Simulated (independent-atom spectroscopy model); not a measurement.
# X-ray reflectivity of NiO / C / InP

Model calculation of the specular X-ray reflectivity by Parratt recursion with Névot-Croce roughness and Henke factors; no beam divergence or background; θ is the grazing angle of incidence, not 2θ. Photon energy 17479.3 eV; layers from the top.

| layer | density (g/cm³) | thickness (nm) | roughness of its top (nm) |
| --- | --- | --- | --- |
| NiO | 6.26 | 1.71 | 0.57 |
| C | 2.05 | 10.2 | 0.57 |
| InP | 4.81 | substrate | 0.97 |

(θ (°), log₁₀ R): (0.090, -0.02), (0.130, -0.17), (0.170, -0.97), (0.210, -1.48), (0.250, -2.23), (0.290, -2.16), (0.330, -2.12), (0.370, -2.36), (0.410, -2.72), (0.450, -2.87), (0.490, -2.90), (0.530, -3.05), (0.570, -3.32), (0.610, -3.54), (0.650, -3.66), (0.690, -3.81), (0.730, -4.04), (0.770, -4.30), (0.810, -4.51), (0.850, -4.70), (0.890, -4.95), (0.930, -5.24), (0.970, -5.53), (1.010, -5.81), (1.050, -6.14), (1.090, -6.52), (1.130, -6.94), (1.170, -7.31), (1.210, -7.56), (1.250, -7.63), (1.290, -7.60), (1.330, -7.58), (1.370, -7.60), (1.410, -7.66), (1.450, -7.75), (1.490, -7.85), (1.530, -7.98), (1.570, -8.13), (1.610, -8.29), (1.650, -8.47)

The reflectivity stays below one half from 0.17° on. Away from its ends the grid shows 2 minima deeper than 0.02 in log₁₀ R, and log₁₀ R is -8.5 at 1.65°.
